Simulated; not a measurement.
Fe8N:
```yaml
crystal:
  lattice:
    - [-2.85735, 2.85735, 3.08932]
    - [2.85735, -2.85735, 3.08932]
    - [2.85735, 2.85735, -3.08932]
  atoms:
    - { symbol: Fe, position: [0.25000, 0.75000, 0.50000] }
    - { symbol: Fe, position: [0.75000, 0.25000, 0.50000] }
    - { symbol: Fe, position: [0.29808, 0.29808, 0.00000] }
    - { symbol: Fe, position: [0.70192, 0.70192, 0.00000] }
    - { symbol: Fe, position: [0.24116, 0.24116, 0.48232] }
    - { symbol: Fe, position: [0.75884, 0.75884, 0.51768] }
    - { symbol: Fe, position: [0.24116, 0.75884, 0.00000] }
    - { symbol: Fe, position: [0.75884, 0.24116, 0.00000] }
    - { symbol: N, position: [0.00000, 0.00000, 0.00000] }
```

Relaxed with r²SCAN. The run started spin-polarised and ended ferromagnetic.

Task: Tabulate the valence density and the electron localisation function along the shortest Fe–N contact (1.84 Å), the unnamed program at the r²SCAN level (PAW).

Result: 

```
distance from Fe (Å)  density (e/Å³)   ELF
--------------------  --------------  ----
0.18                           28.18  0.85
0.28                           21.16  0.79
0.37                           14.47  0.70
0.46                            9.14  0.60
0.55                            5.43  0.48
0.64                            3.08  0.35
0.74                            1.72  0.25
0.83                            1.08  0.20
0.92                            0.93  0.26
1.01                            1.01  0.46
1.11                            1.23  0.69
1.20                            1.58  0.80
1.29                            2.10  0.80
1.38                            2.70  0.75
1.47                            3.27  0.61
1.57                            3.61  0.39
1.66                            3.66  0.17
```

The density is the valence pseudo-density with augmentation charge, so density and ELF within about 1 Å of a nucleus are not all-electron values.

Space group I4/mmm. The first step of the workflow began from a Materials Project structure, measured or hypothetical; the Crystallography Open Database copy checked does not list it. Whether it is the stable phase at ambient conditions was not checked. Symmetry was held in the r²SCAN relaxation; its stability against distortions is not shown here. Magnetic state: ferromagnetic, chosen from 3 collinear starts compared on coarse meshes (ties went to the first, and starts can fall back to one state), not a proven ground state. Other orbital occupations within this spin state were not tried. No Hubbard U is applied.

Potentials: the later of the program's two PAW sets.
